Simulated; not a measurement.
TaCo$_{3}$ in space group R-3m (No. 166; Ta on 3a, Ta on 6c, Co on 9e, Co on 18h) at seven volumes, the unnamed program at the PBEsol level (PAW), shape and atoms relaxed at each. One row is withheld.

```
V (Å³/atom)  P (GPa)
-----------  -------
10.509         31.92
10.855         19.51
11.202             ?
11.548          0.01
11.895         -7.60
12.241        -14.07
12.588        -19.56
```

Fit the shown pressures and predict the withheld one.

Third-order Birch–Murnaghan: P = (3/2)B₀(x^(7/2) − x^(5/2))[1 + (3/4)(B′ − 4)(x − 1)] with x = (V₀/V)^(2/3). Least squares on the six rows gives V₀ = 11.549 Å³/atom, B₀ = 274.6 GPa, B′ = 4.42. At V = 11.202, x = 1.0205 and P = 8.96 GPa. The run itself gave 8.97 GPa.

The first step of the workflow began from a Materials Project structure, measured or hypothetical; the Crystallography Open Database files this formula in space group No. 166, but the cells were not matched. Whether it is the stable phase at ambient conditions was not checked. The PBEsol relaxation kept the symmetry of its start; whether a distortion lowers the energy is not shown. The run is not spin-polarised. Scalar-relativistic: spin–orbit coupling is off unless named, which matters more the heavier the elements.

Potentials: the later of the program's two PAW sets.
